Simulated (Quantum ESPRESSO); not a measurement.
## Quadrupole interaction in CdBr$_{2}$

```xyz
3
Lattice="2.0111 1.1611 6.4905 -2.0111 1.1611 6.4905 0.0000 -2.3222 6.4905" Properties=species:S:1:pos:R:3 pbc="T T T"
Cd     0.0000     0.0000     0.0000
Br     0.0000     0.0000    14.5435
Br     0.0000     0.0000     4.9280
```
The geometry is a computed Materials Project entry, not a measured one. It is CdBr2 in R-3m; whether this form has been observed was not checked. Stability against distortions was not tested.

Computed: field gradients by a PBE PAW density (pw.x of a modified build of Quantum ESPRESSO, JTH datasets) with the all-electron reconstruction of Petrilli and co-workers, 20 Ha, k-mesh 7×7×7 through Γ.

| site | site symmetry | Vzz (10²¹ V/m²) | η_Q | ∣C_Q∣ (MHz) |
|---|---|---|---|---|
| Cd (atom 1) | -3m | 1.07 | 0.00 | – |
| Br (atoms 2, 3) | 3m | -4.81 | 0.00 | 36.4 (⁷⁹Br) |

Quadrupole moments taken as inputs (sizes, barn, from the tables of PySCF and pymatgen): ⁷⁹Br 0.313.

Principal values are ordered |Vxx| ≤ |Vyy| ≤ |Vzz|, η = (Vxx − Vyy)/Vzz, and C_Q = eQVzz/h is given by its size. Cores are frozen. Against all-electron runs on small test molecules, this scheme's |Vzz| missed by −5 % on Br. Cd had no test against all-electron runs.
